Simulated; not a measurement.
**Energy ranking of TmInO₂ structures**

Computed with DFT PBE, scalar-relativistic, plane waves, PAW, and for the lanthanide a 4f-in-core norm-conserving potential. All cells share a 690 eV cutoff and Γ-centred k meshes spaced at most about 0.3 Å⁻¹ (about 0.25 or finer for metals, 2π included). No spin polarisation.

The zero of energy is the elements' standard structures at the same level (O₂ as a molecule); no fitted shifts are applied.

All energies are static (0 K, no zero-point motion). Larger cells and other orderings weren't all tried, so the list isn't exhaustive. Kohn–Sham gaps at this level usually fall short of measured ones.

Invented guesses were relaxed alike, and ends that match in structure were merged. ΔE counts from the first row. Coordination counts O atoms around In and Tm (those within 1.25 times the shortest such distance or 1.15 times the sum of covalent radii, 1.27 where that leaves under three; the shortest distance is added where it exceeds 1.18 times the sum of covalent radii). The ends were matched against large subsets of the Crystallography Open Database and the Materials Project, so a missing match doesn't prove that a structure is unreported.

| # | reached from | type and space group | atoms | Å³/atom | coordination | ΔE (meV/atom) | gap on mesh (eV) | in databases |
| --- | --- | --- | --- | --- | --- | --- | --- | --- |
| 1 | a relaxed cell, shaken at random and relaxed again | delafossite, R-3m (No. 166) | 4 | 16.7 | Tm 6, In 2 | 0 | 0.00 | no match |
| 2 | CsGdO2 type (P6_3/mmc) | P6_3/mmc (No. 194) | 8 | 16.2 | Tm 6, In 6 from 2.9 Å | 91 | 1.01 | no match |
| 3 | CuAgO2 type (C2/m), changed on relaxing | layered alpha-NaFeO2, R-3m (No. 166) | 4 | 16.3 | Tm 6, In 6 from 2.9 Å | 98 | 0.73 | no match |
| 4 | random cell | P-3m1 (No. 164) | 4 | 16.5 | Tm 6, In 6 from 2.9 Å | 158 | 0.17 | no match |
| 5 | random cell | I4mm (No. 107) | 4 | 21.1 | Tm 4, In 4 | 173 | 2.25 | no match |

The lowest: Space group R-3m (No. 166), trigonal, a = 3.376 Å, c = 20.294 Å. Tm has 6 O at 2.24 Å; In has 2 O at 2.29 Å; O has 3 Tm at 2.24 Å and 1 In at 2.29 Å. Its energy over the elements is −2.46 eV/atom. It lies below the elements, which doesn't yet make it stable against other compounds or structures. An observed structure of this formula, if there is one, may be missing.

```cif
data_structure
_symmetry_space_group_name_H-M 'R-3m:H'
_symmetry_Int_Tables_number 166
_cell_length_a 3.3762
_cell_length_b 3.3762
_cell_length_c 20.2935
_cell_angle_alpha 90.000
_cell_angle_beta 90.000
_cell_angle_gamma 120.000
_cell_volume 200.33
loop_
_atom_site_label
_atom_site_type_symbol
_atom_site_symmetry_multiplicity
_atom_site_Wyckoff_symbol
_atom_site_fract_x
_atom_site_fract_y
_atom_site_fract_z
_atom_site_occupancy
Tm1 Tm 3 a 0.00000 0.00000 0.00000 1
In1 In 3 b 0.66667 0.33333 0.83333 1
O1 O 6 c 0.66667 0.33333 0.72056 1
```

The second: Space group P6_3/mmc (No. 194), hexagonal, a = 3.394 Å, c = 12.971 Å. Tm has 6 O at 2.25 Å; In is surrounded by 6 O at 2.90 Å; O has 3 Tm at 2.25 Å and 3 In at 2.90 Å. Counting O atoms around In and Tm, the first has Tm 6, In 2 and the second has Tm 6, In 6 from 2.9 Å. Cells relaxed within their symmetry can be saddle points. Some types were kept out of the candidates beforehand, so the set may lack a known form.

The lanthanide is trivalent by construction, without f bands, f moments or other valences. The reference runs of the other elements, and any phases without the lanthanide, used 420 eV, which shifts energies against them by under 10 meV/atom. The lanthanide's reference is the lowest of its hcp, dhcp and fcc cells.
